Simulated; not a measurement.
## fluorite-structured ThTe2

The computed numbers are results of PBE, scalar-relativistic (no spin polarisation) in a plane-wave PAW code at 420 eV, 8×8×8 k-mesh, Gaussian smearing of 0.05 eV. The datasets are the program's generated set soft_2.

```
CELL_PARAMETERS angstrom
0.00000 3.77175 3.77175
3.77175 0.00000 3.77175
3.77175 3.77175 0.00000
ATOMIC_POSITIONS crystal
Th 0.00000 0.00000 0.00000
Te 0.25000 0.25000 0.25000
Te 0.75000 0.75000 0.75000
```

The start was a prototype's sites filled with these elements, not a measured cell.

The cell is relaxed to zero pressure at this level.

Elastic constants come from the stress of slightly strained cells with relaxed atoms, in GPa, Voigt order xx, yy, zz, yz, xz, xy in the Cartesian frame of the vectors above.

```
105.73  31.57  31.57   0.00   0.00   0.00
 31.57 105.73  31.57   0.00   0.00   0.00
 31.57  31.57 105.73   0.00   0.00   0.00
  0.00   0.00   0.00   4.36   0.00   0.00
  0.00   0.00   0.00   0.00   4.36   0.00
  0.00   0.00   0.00   0.00   0.00   4.36
```

**Question.** Work out the Voigt, Reuss and Hill moduli.

**Answer.** Voigt: K = (C11 + C22 + C33 + 2(C12 + C13 + C23))/9 = 56 GPa, G = (C11 + C22 + C33 − C12 − C13 − C23 + 3(C44 + C55 + C66))/15 = 17.4 GPa. Reuss, from the compliances S = C⁻¹: K = 56 GPa, G = 6.7 GPa. Hill means: K = 56 GPa, G = 12.1 GPa.

**Question.** And Young's modulus, Poisson's ratio, Pugh's ratio and the anisotropy?

**Answer.** E = 9KG/(3K + G) = 34 GPa, ν = (3K − 2G)/(6K + 2G) = 0.40, K/G = 4.65 (over the 1.75 that Pugh's rule, made for metals, takes as the line between brittle and ductile), universal anisotropy index 5G_V/G_R + K_V/K_R − 6 = 7.9. The eigenvalues of C are 4.4, 4.4, 4.4, 74, 74, 169 GPa, all positive.

Voigt's and Reuss's shear moduli differ by over a factor of two, so their mean gives no reliable sound velocity or Debye temperature.

For a cubic crystal three numbers say it all: C11 = 105.7, C12 = 31.6, C44 = 4.4 GPa. K = (C11 + 2C12)/3 = 56.3 GPa. The two shear moduli are C44 and C′ = (C11 − C12)/2 = 37.1 GPa, so Zener's ratio C44/C′ is 0.12: the crystal is stiffest along ⟨100⟩ and softest along ⟨111⟩. The Cauchy pressure C12 − C44 is 27 GPa; pair forces would make it zero if every atom sat on a centre of inversion, which isn't so here, so internal relaxation also enters.

The equation of state, an independent route, gives B0 = 56 GPa, against 56 GPa here.

It took roughly 3 core-minutes on a shared host.

 Spin–orbit coupling, which matters for such heavy elements, is left out.
